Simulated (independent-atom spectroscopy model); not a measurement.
Microprobe k-ratios of YbCdCu₄

Material: YbCdCu₄, density 9.884 g/cm³ (from a cell in the Crystallography Open Database). Simulated microprobe data: single-scattering Monte Carlo (8000 tracks, Dirac elastic cross sections, Joy-Luo stopping), k-ratios against notional pure-element standards, absorption on the way out, no fluorescence or Coster-Kronig feeding. H to Be give no line.

Beam 20 keV at normal incidence, take-off angle 40°.

```
 line  mass share (%)  k-ratio  k / mass fraction  escaping fraction  mean depth (nm)
Yb Lα            32.1    0.287               0.89               0.95              220
Cd Lα            20.8    0.175               0.84               0.71              270
Cu Kα            47.1    0.497               1.06               0.96              220
```

Run: 0.75 s of CPU time on 1 thread of Intel(R) Xeon(R) Processor @ 2.60GHz (shared host), peak memory 0.87 GiB. The time includes the standards where they had not yet been cached.
